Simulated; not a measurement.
InAs:
```
InAs
1.0
    4.36932     0.00000     0.00000
   -2.18466     3.78394     0.00000
    0.00000     0.00000    14.31682
In As
4 4
Cartesian
  0.00000   0.00000  14.31655
  0.00000   0.00000   7.15815
  2.18466   1.26131  10.74036
  0.00000   2.52263   3.58195
  0.00000   0.00000  11.64013
  0.00000   0.00000   4.48172
  2.18466   1.26131   8.05203
  0.00000   2.52263   0.89362
```

Relaxed with PBE. Special points in fractions of this cell's reciprocal vectors: Γ (0.000, 0.000, 0.000); M (0.500, 0.000, 0.000); K (0.333, 0.333, 0.000); A (0.000, 0.000, 0.500); L (0.500, 0.000, 0.500); H (0.333, 0.333, 0.500).

Q: List the band energies nearest the Fermi level at these points for DFT-PBE with PAW potentials.

A: In eV from the Fermi level; about four levels below and three above (degenerate sets whole), none deeper than 8.9 eV; points with the same levels are listed once.

```json
[
 {"k": "Γ", "below": "-0.51 -0.51 -0.06 -0.01 -0.01", "above": "0.71 0.99 1.21"},
 {"k": "M", "below": "-1.61 -1.61 -1.60 -1.16 -0.92", "above": "0.98 1.29 1.74"},
 {"k": "K", "below": "-2.32 -1.77 -1.77 -1.33", "above": "2.09 2.76 2.76"},
 {"k": "A", "below": "-0.18 -0.18 -0.18 -0.18", "above": "0.81 0.81 0.96 0.96"},
 {"k": "L", "below": "-1.65 -1.65 -1.15 -1.15", "above": "1.52 1.52 1.94 1.94"},
 {"k": "H", "below": "-1.87 -1.87 -1.62 -1.62", "above": "2.33 2.33 2.96 2.96"}
]
```

Space group P6_3mc. The cell is a constructed one: a structure type filled with these elements; the Crystallography Open Database copy checked does not list it. It is not the phase usual at ambient conditions (space group No. 216). Symmetry was held in the PBE relaxation; whether a distortion lowers the energy is not shown. The Fermi level of a semimetal is unsure by some 0.05 eV on such meshes. Scalar-relativistic: spin–orbit coupling is off unless named, which matters more the heavier the elements.

Potentials: the later of the program's two PAW sets.
